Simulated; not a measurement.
Input:

GaSiSnN:
```cif
data_GaNSiSn
_chemical_formula_sum 'Ga1 N1 Sn1 Si1'
_space_group_name_H-M_alt 'P 1'
_space_group_IT_number 1
_cell_length_a 6.51707
_cell_length_b 6.51707
_cell_length_c 6.51707
_cell_angle_alpha 33.585
_cell_angle_beta 33.585
_cell_angle_gamma 33.585
loop_
_space_group_symop_operation_xyz
  'x, y, z'
loop_
_atom_site_label
_atom_site_type_symbol
_atom_site_fract_x
_atom_site_fract_y
_atom_site_fract_z
_atom_site_occupancy
Ga1 Ga 0.01075 0.01075 0.01075 1
N1 N 0.11950 0.11950 0.11950 1
Sn1 Sn 0.48974 0.48974 0.48974 1
Si1 Si 0.63004 0.63004 0.63004 1
```

This is the r²SCAN-relaxed structure.

**Question.** All from DFT-r²SCAN with PAW potentials, unless another level is named. Predict the electronic character.

**Answer.** metallic (no gap).

**Question.** Predict the formation energy from the elements (no fitted shifts).

**Answer.** 0.30 eV/atom.

**Question.** Give the density of states at the Fermi level.

**Answer.** 0.33 states/eV per atom (mean over ±0.08 eV).

Space group R3m. The start of the workflow was typed in or built on a structure type; neither database checked (COD, Materials Project) lists it. Whether it is the stable phase at ambient conditions was not checked. The cell was relaxed with r²SCAN under the symmetry of its start; its stability against distortions is not shown here. Its formation energy is positive at this level, so the cell may be metastable or incomplete. The references are the lowest solids computed at this level, not always the standard phases (solids in place of the gases). Scalar-relativistic: spin–orbit coupling is off unless named, which matters more the heavier the elements.

Potentials: the earlier of the program's two PAW sets. The files were generated under PBE; for other functionals the program regenerates the frozen cores, and for LDA and PBEsol the local potential too.
